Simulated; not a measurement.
An input:

Input:
```yaml
crystal:
  lattice:
    - [11.02182, 0.0, 0.0]
    - [0.0, 11.02182, 0.0]
    - [0.0, 0.0, 5.47091]
  atoms:
    - { symbol: Zr, position: [0.58325, 0.89466, 0.03696] }
    - { symbol: Zr, position: [0.60534, 0.08325, 0.53696] }
    - { symbol: Zr, position: [0.41675, 0.10534, 0.03696] }
    - { symbol: Zr, position: [0.39466, 0.91675, 0.53696] }
    - { symbol: Zr, position: [0.91675, 0.60534, 0.46304] }
    - { symbol: Zr, position: [0.89466, 0.41675, 0.96304] }
    - { symbol: Zr, position: [0.08325, 0.39466, 0.46304] }
    - { symbol: Zr, position: [0.10534, 0.58325, 0.96304] }
    - { symbol: Zr, position: [0.02653, 0.86084, 0.71669] }
    - { symbol: Zr, position: [0.63916, 0.52653, 0.21669] }
    - { symbol: Zr, position: [0.97347, 0.13916, 0.71669] }
    - { symbol: Zr, position: [0.36084, 0.47347, 0.21669] }
    - { symbol: Zr, position: [0.47347, 0.63916, 0.78331] }
    - { symbol: Zr, position: [0.86084, 0.97347, 0.28331] }
    - { symbol: Zr, position: [0.52653, 0.36084, 0.78331] }
    - { symbol: Zr, position: [0.13916, 0.02653, 0.28331] }
    - { symbol: Zr, position: [0.18114, 0.28462, 0.98889] }
    - { symbol: Zr, position: [0.21538, 0.68114, 0.48889] }
    - { symbol: Zr, position: [0.81886, 0.71538, 0.98889] }
    - { symbol: Zr, position: [0.78462, 0.31886, 0.48889] }
    - { symbol: Zr, position: [0.31886, 0.21538, 0.51111] }
    - { symbol: Zr, position: [0.28462, 0.81886, 0.01111] }
    - { symbol: Zr, position: [0.68114, 0.78462, 0.51111] }
    - { symbol: Zr, position: [0.71538, 0.18114, 0.01111] }
    - { symbol: As, position: [0.04037, 0.79422, 0.21164] }
    - { symbol: As, position: [0.70578, 0.54037, 0.71164] }
    - { symbol: As, position: [0.95963, 0.20578, 0.21164] }
    - { symbol: As, position: [0.29422, 0.45963, 0.71164] }
    - { symbol: As, position: [0.45963, 0.70578, 0.28836] }
    - { symbol: As, position: [0.79422, 0.95963, 0.78836] }
    - { symbol: As, position: [0.54037, 0.29422, 0.28836] }
    - { symbol: As, position: [0.20578, 0.04037, 0.78836] }
kpoints:
  mp_grid: { grid: [4, 4, 8] }
hamiltonian:
  xc: r2scan
  pseudopotentials: { kind: paw }
scf:
  occupations: { method: gaussian, width: 0.05 }
relax:
  f_tol: 0.01
  max_steps: 60
  cell: { stress_tol: 0.008 }
output: { eigenvalues: true }
```

Q: How many symmetry operations and irreducible k-points will the run report?

A: 8 operations, 30 of 128 k-points.

Q: With a cutoff of 500 eV, how many plane waves at Γ?

A: 16771.

It took about 30 core-minutes (a rough figure) on shared server cores.

Space group P4_2/n. The workflow started from a Materials Project entry (that database holds measured and hypothetical structures alike); the Crystallography Open Database copy checked does not list it. Its standing as an ambient phase is unchecked. The r²SCAN relaxation kept the symmetry of its start; its stability against distortions is not shown here. No spin polarisation was allowed.

Potentials: the later of the program's two PAW sets.

The program is a plane-wave DFT code.
